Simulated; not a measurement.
**RaS (CsCl-type structure)**

Method: LDA, scalar-relativistic; no spin polarisation; PAW, 600 eV, Γ-centred 6×6×6 mesh, 0.05 eV Gaussian smearing; PAW files: the program's generated set soft_2.

```yaml
crystal:
  lattice:
    - [3.83311, 0.00000, 0.00000]
    - [0.00000, 3.83311, 0.00000]
    - [0.00000, 0.00000, 3.83311]
  atoms:
    - { symbol: Ra, position: [0.00000, 0.00000, 0.00000] }
    - { symbol: S, position: [0.50000, 0.50000, 0.50000] }
```

This is a trial structure: the heavier alkaline earths' oxides and chalcogenides take the rock-salt structure.

The cell is relaxed to zero pressure at this level.

The cell has space group Pm-3m (read at 0.01 Å). In it the stress is 0.00, 0.00, 0.00, 0.00, 0.00, 0.00 GPa and the largest force component 0.000 eV/Å. Each change below starts from this cell, without further relaxation. Stress is in GPa, positive in compression, in the order xx, yy, zz, yz, xz, xy; energies are counted from the cell above.

What happens when atom 1 (Ra) is moved by 0.02 Å along z?

The energy changes by 0.3 meV per cell, and the force on it along the shift is -0.0289 eV/Å (−F/u = 1.44 eV/Å²). Stress: 0.00, 0.00, 0.00, 0.00, 0.00, 0.00.
```
atom  Fx (eV/Å)     Fy      Fz
 Ra1      0.000  0.000  -0.029
  S2      0.000  0.000   0.029
```

What stress follows from an engineering strain of -2 % in zz, atoms carried along?

0.38, 0.38, 2.56, 0.00, 0.00, 0.00 GPa; the energy changes by 8.9 meV per cell. The gap on the mesh goes from 1.55 eV to 1.39 eV.
The change of the stress over the strain gives a clamped-atom stiffness of about 128 GPa for this component, a secant value that lies under the elastic constant in tension and over it in compression, by several per cent for each per cent of strain.
In a harmonic crystal the energy would rise by V(½Cε² − σ₀ε), with σ₀ the stress of the unstrained cell, = 9.0 meV, which matches.

Semilocal functionals underestimate band gaps, commonly by a third or more. These numbers lack spin–orbit coupling.

Run times: 3 timed runs behind this (LDA single point; inputs of 2 atoms) took 2.2 to 5.2 s of wall time each, on 4 threads (processor not recorded). Launch command: `dft run input.yaml --threads 4 --pin off --max-ram 4096MiB --backend cpu --events-out ev --progress --plain --runs-dir out`. The program was a development build.
